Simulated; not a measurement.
In LDA in a plane-wave PAW code, GaAs in the wurtzite structure (P6_3mc) relaxes to a = 3.948 Å, c = 6.510 Å. Ga has 4 nearest neighbours from 2.42 Å (tetrahedral); As has 4 nearest neighbours from 2.42 Å (tetrahedral). Against the elements it lies at -0.31 eV/atom, with no fitted shifts.

The Kohn–Sham gap is 0.50 eV (direct). The valence maximum lies at Γ and the conduction minimum at Γ. The electron mass is 0.032 mₑ (isotropic).

An equation-of-state fit gives a bulk modulus of 73.8 GPa. The relaxed-ion elastic constants in GPa are C11 = 141, C12 = 48.2, C13 = 31.2, C33 = 165, C44 = 36.6. The elastic constants imply a Debye temperature near 340 K. The phonon dispersion is stable (no imaginary branch). Without the LO–TO term the highest mode at Γ lies at 270 cm⁻¹.

The workflow started from a Materials Project entry (that database holds measured and hypothetical structures alike); the Crystallography Open Database copy checked does not list it. It is not the phase usual at ambient conditions (space group No. 216). The cell was relaxed with LDA under the symmetry of its start. The references are the lowest solids computed at this level, not always the standard phases. Scalar-relativistic: spin–orbit coupling is off unless named, which matters more the heavier the elements.

Potentials: the later of the program's two PAW sets.
